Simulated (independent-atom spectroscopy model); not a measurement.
# YEr₃: ion backscattering

Material: YEr₃, density 7.821 g/cm³ (from a DFT-relaxed cell). Simulated ion backscattering from a thin film (Rutherford cross sections with L'Ecuyer screening, mean atomic weights, no energy loss or resonances); ideal resolution, and atoms about as light as the ion give no peak.

Conditions: 2 MeV ⁴He ions, scattering angle 120°.

```tsv
energy (keV)	assignment	relative intensity	kinematic factor	cross section (b/sr)
1747	Y	11.0	0.8736	3.47
1861	Er	100.0	0.9307	10.5
```

Question: How do the shares of the listed intensity compare with the atomic fractions?

Answer: Er: 90.1 % of the intensity, 75.0 % of the atoms; Y: 9.9 % of the intensity, 25.0 % of the atoms. The Rutherford cross section grows roughly as Z².
